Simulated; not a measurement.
Crystals of one structure type (anti-perovskite), relaxed and computed with plane-wave PAW PBE.

```
crystal  a (Å)  ΔH_f (eV/atom)  B₀ by P(V) fit (GPa)  spin order, net moment (μB/atom)
-------  -----  --------------  --------------------  --------------------------------
AlCo3B   3.764           -0.27                   201           ferromagnetic; net 0.21
AlCo3N   3.738           -0.23                   215           ferromagnetic; net 0.54
AlRh3N   4.035           -0.12                   220  nearly vanished; 0.06 μB per Rh
AlPd3N   4.131            0.04                   168                not spin-polarised
```

Spin orders computed, not proven ground states: AlCo3B, anti-perovskite ferromagnetic; AlCo3N, anti-perovskite ferromagnetic. Constructed cells (a structure type filled with these elements, in neither database checked): AlCo3N, anti-perovskite. Typed or built starts, not in the databases checked: AlCo3B, anti-perovskite; AlRh3N, anti-perovskite; AlPd3N, anti-perovskite. Began spin-polarised and kept only a very weak moment: AlRh3N, anti-perovskite. All cells were relaxed under the symmetry of their starts (and spin orders); stability against distortions was not tested throughout. Named crystals with no word on spin ran without spin polarisation. Scalar-relativistic: spin–orbit coupling is off unless named, which matters more the heavier the elements.

Potentials: the earlier of the program's two PAW sets.

Formation energies count from the lowest solids of the elements computed at the same level, not from gases.
